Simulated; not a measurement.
The relaxed structure here is a generated cell of W2C: the first start was made by placing the elements on the sites of a structure type, and the end was not matched to a known phase here, so it may be hypothetical.

A relaxed structure of W₂C. Space group Pnma (No. 62). Computed with PBEsol (plane waves to 420 eV, PAW, scalar-relativistic).

```cif
data_C4W8
_chemical_formula_sum 'W8 C4'
_space_group_name_H-M_alt 'P 1'
_space_group_IT_number 1
_cell_length_a 6.90900
_cell_length_b 2.77362
_cell_length_c 7.48149
_cell_angle_alpha 90.000
_cell_angle_beta 90.000
_cell_angle_gamma 90.000
loop_
_space_group_symop_operation_xyz
  'x, y, z'
loop_
_atom_site_label
_atom_site_type_symbol
_atom_site_fract_x
_atom_site_fract_y
_atom_site_fract_z
_atom_site_occupancy
W1 W 0.00494 0.25000 0.32118 1
W2 W 0.50494 0.25000 0.17882 1
W3 W 0.99506 0.75000 0.67882 1
W4 W 0.49506 0.75000 0.82118 1
W5 W 0.67907 0.25000 0.51615 1
W6 W 0.17907 0.25000 0.98385 1
W7 W 0.32093 0.75000 0.48385 1
W8 W 0.82093 0.75000 0.01615 1
C1 C 0.26357 0.25000 0.70144 1
C2 C 0.76357 0.25000 0.79856 1
C3 C 0.73643 0.75000 0.29856 1
C4 C 0.23643 0.75000 0.20144 1
```

- Volume per atom: 11.95 Å³
- Density: 17.59 g/cm³
- Band gap: zero (metallic)
- Density of states at the Fermi level: about 0.62 states/eV/atom (0.05 eV Fermi–Dirac broadening, 6×13×5 k-mesh)
- Shortest distances: C–W 2.17 Å; W–W 2.68 Å; C–C 2.77 Å
- k-mesh: 6×13×5

Band energies at high-symmetry points (eV from the Fermi level; labels of this space group; no spin-orbit coupling), from −5 eV up to 2.3 eV:

```
point                                                                                                                                                                       energies
-----  -----------------------------------------------------------------------------------------------------------------------------------------------------------------------------
Γ       -4.89 -4.86 -4.45 -3.74 -3.62 -3.56 -3.21 -3.16 -3.05 -2.74 -2.53 -2.49 -2.47 -2.33 -2.28 -2.06 -1.96 -1.72 -0.81 -0.67 -0.53 -0.46 -0.29 0.35 0.48 0.55 0.57 1.08 1.41 1.50
X                            -3.91 -3.91 -3.40 -3.40 -3.11 -3.11 -2.96 -2.96 -2.62 -2.62 -2.40 -2.40 -2.08 -2.08 -1.74 -1.74 -1.36 -1.36 -0.89 -0.89 -0.07 -0.07 0.66 0.66 1.98 1.98
S                                                                    -3.53 -3.53 -3.53 -3.53 -2.37 -2.37 -2.37 -2.37 -2.04 -2.04 -2.04 -2.04 0.04 0.04 0.04 0.04 1.86 1.86 1.86 1.86
Y                                          -4.83 -4.83 -4.38 -4.38 -4.10 -4.10 -3.21 -3.21 -3.10 -3.10 -2.39 -2.39 -1.96 -1.96 -1.91 -1.91 -0.56 -0.56 0.34 0.34 1.43 1.43 1.58 1.58
Z      -4.78 -4.78 -3.77 -3.77 -3.64 -3.64 -3.42 -3.42 -3.20 -3.20 -2.87 -2.87 -2.15 -2.15 -1.98 -1.98 -1.94 -1.94 -0.99 -0.99 -0.44 -0.44 -0.03 -0.03 0.85 0.85 1.65 1.65 1.71 1.71
U                              -3.55 -3.55 -3.40 -3.40 -3.02 -3.02 -2.99 -2.99 -2.78 -2.78 -2.60 -2.60 -2.10 -2.10 -1.68 -1.68 -1.28 -1.28 -1.23 -1.23 0.30 0.30 0.54 0.54 2.10 2.10
R                                                                -3.55 -3.55 -3.55 -3.55 -2.11 -2.11 -2.11 -2.11 -1.75 -1.75 -1.75 -1.75 -0.56 -0.56 -0.56 -0.56 1.99 1.99 1.99 1.99
T                                        -4.79 -4.79 -4.48 -4.48 -4.04 -4.04 -3.56 -3.56 -2.81 -2.81 -2.60 -2.60 -2.00 -2.00 -1.07 -1.07 -0.99 -0.99 -0.08 -0.08 1.45 1.45 2.09 2.09
```

No spin polarisation in the result.

The run could not lose the symmetry of its start; a randomly shaken copy of 12 atoms returns to this structure.
